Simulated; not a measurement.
## Calculated with an electronic-structure code: MoS, settings compared

The command:

```bash
dft run input.yaml --threads 1 --pin off --max-ram 2560MiB --backend cpu --events-out ev --progress --plain --runs-dir out
```

The input file (plane waves):

```yaml
crystal:
  lattice:
    - [1.73463241, 3.00447098, 0.0]
    - [-1.73463241, 3.00447098, 0.0]
    - [0.0, 0.0, 5.8176899]
  atoms:
    - { symbol: S, position: [0.0, 0.0, 0.0] }
    - { symbol: S, position: [0.0, 0.0, 0.5] }
    - { symbol: Mo, position: [0.3333, 0.3334, 0.25] }
    - { symbol: Mo, position: [0.6666, 0.6667, 0.75] }
  symmetry: { tolerance: 0.0003 }
kpoints:
  mp_grid: { grid: [6, 6, 3], shift: [0, 0, 0] }
magnetization:
  spin_polarized: false
scf:
  occupations: { method: fermi_dirac }
hamiltonian:
  pseudopotentials: { kind: paw }
  xc: r2scan
basis:
  ecutwfc: 500
output:
  forces: true
  stress: true
  eigenvalues: true
```

Origin of the cell: a known structure type with other elements, at an estimated volume, so it need not be a known compound.

The smearing width isn't typed, so it takes its default of 0.1 eV.

Output of this run (shortened):

```
SCF iter   1: F=—  HF=-11746.304740 eV  Δρ=1.17e-2  dr2=3.60e-2  dr2_τ=4.09e-2
SCF iter   2: F=—  HF=-11746.396313 eV  Δρ=7.31e-3  dr2=1.08e-2  dr2_τ=8.16e-4
SCF iter   3: F=—  HF=-11746.404900 eV  Δρ=1.65e-3  dr2=1.05e-3  dr2_τ=2.05e-4
SCF iter   4: F=—  HF=-11746.405512 eV  Δρ=3.41e-4  dr2=4.92e-5  dr2_τ=1.00e-5
SCF iter   5: F=—  HF=-11746.405594 eV  Δρ=1.33e-4  dr2=1.01e-5  dr2_τ=4.71e-7
SCF iter   6: F=—  HF=-11746.405607 eV  Δρ=2.40e-5  dr2=2.40e-7  dr2_τ=3.95e-8
SCF iter   7: F=-11746.405608 eV  HF=-11746.405608 eV  Δρ=7.19e-6  dr2=2.39e-8  dr2_τ=1.54e-9
SCF 1 converged in 7 iterations: F = -11746.405608 eV  dr2 = 2.39e-8
SCF converged after 7 iterations
Free energy (F): -11746.405608 eV
Harris-Foulkes:  -11746.405608 eV  (|F-HF|=3.65e-8)
Internal energy: -11746.250291 eV  (E = F + TS)
E sigma→0 (E₀):  -11746.327949 eV
Entropy (-TS):   -0.155317 eV (-38.829 meV/atom)
Fermi energy:    16.936933 eV
--- Per-component energies (eV) ---
  E_band       = -170.517377
  E_kinetic    = 1107.185397
  E_local      = -2096.832341  (includes V_loc(G=0)·N_el)
  E_nonlocal   = 345.803589
  E_hartree    = 718.287816
  E_xc         = -542.164574
  E_vxc        = -703.487658  (∫ρ·V_xc dr)
  E_paw        = -7655.726991  (= ΣΔE_a)
  E_vpaw       = -302.287193  (= ΣTr[D̂ρ^β])
  E_aug_tail   = 0.000012  (compensation charges beyond the density's cutoff)
  E_vtau       = 42.527318  (kinetic-family band-sum trace: ∫τ·v_τ [+ j·A + Jᵃ·Aᵃ] dr)
  E_ewald      = -3622.141258
  E_core_change = -0.661941  (= ΣΔE_core)
  E_smearing   = -0.155317  (= −TS)
  Σ components = -11746.405608   (vs F -11746.405608, Δ=0.00e0)
--- Forces (eV/Å), atoms counted from 1 ---
  atom   1  S     -0.000000    -0.000000     0.000000
  atom   2  S     -0.000000     0.000000    -0.000000
  atom   3  Mo     0.000000     0.000000     0.000000
  atom   4  Mo    -0.000000    -0.000000    -0.000000
  max |Σ_I F_I| component: 4.63e-18 eV/Å
--- Stress (GPa, compression-positive) ---
       -6.926596      -0.000000       0.000000
       -0.000000      -6.926596       0.000000
        0.000000       0.000000      10.044657
  P = ⅓ Tr σ = -1.2695 GPa (-12.695 kbar)
```

The same input was run again with these changes:

1. `scf.mixing.algorithm` default → msr1; `scf.mixing.beta` default → 0.9; `scf.mixing.ndim` default → 8; `hamiltonian.pseudopotentials` { kind: paw } → { kind: paw, source: jth }; `scf.initial_density.chi_scale` default → 0.3
2. `basis.xc_grid` default → 4
3. `hamiltonian.hubbard` default → { sites: [{ species: Mo, l: d, u_eff: 5.0 }], double_counting: amf }; `scf.occupations.width` default → 0.05
4. `hamiltonian.xc` r2scan → lda+u; `scf.max_iter` default → 50

```csv
run,end,SCF iterations,P (GPa),max force component (eV/Å),moment (μB),ΔE(σ→0) (meV/atom)
base,converged,7,-1.27,0.000,–,0
1,converged,8,-0.36,0.000,–,–
2,converged,7,-1.27,0.000,–,0.00
3,converged,11,11.34,0.000,–,–
4,input refused,0,–,–,–,–
```

Energies are compared only where functional, datasets, charge and starting cell are the same.

Caveats of the base run: no moments, though an odd count or open d shells may carry them; the k mesh is coarse if the cell is a metal.

Run 1: the cutoff lies below the datasets' advice.

The base run took 3.3 s on 1 thread of Intel(R) Xeon(R) Platinum 8375C CPU @ 2.90GHz (Ice Lake) (shared host), peak memory 0.51 GiB, from the program's own first density.
